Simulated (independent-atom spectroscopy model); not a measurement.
Model calculation of the angle-resolved photoelectron peak ratio of a uniform film on a substrate, with effective attenuation lengths from TPP-2M inelastic mean free paths (nominal band gaps) corrected for elastic scattering by the single-scattering albedo, Dirac-Hartree-Slater cross sections, magic-angle geometry in the dipole approximation. Angles are from the surface normal. Film Nb₂O₅ (4.36 g/cm³) on SiC (3.21 g/cm³), photon energy 5414.7 eV, peaks Nb 2p3/2 (film) and Si 1s (substrate).

Attenuation lengths: 4.57 nm for the film peak in the film, 5.26 nm for the substrate peak in the film and 5.94 nm in the substrate.

Question: The model is R = R∞·[1 − exp(−d/(L_f cos θ))]/exp(−d/(L_s cos θ)), with L_f and L_s the lengths of the film and substrate peaks in the film, and R∞ = 0.9307 the ratio of the two bulk signals. How thick is the film?

| emission angle (°) | film/substrate ratio |
| --- | --- |
| 0 | 23.0 |
| 10 | 24.2 |
| 20 | 28.4 |
| 30 | 38.3 |
| 40 | 62.7 |
| 45 | 89.4 |
| 50 | 142 |
| 55 | 260 |

Answer: d = 17 nm. At normal emission 1 − exp(−d/L_f) = 0.976 and exp(−d/L_s) = 0.0395, which gives R ≈ 23.0.
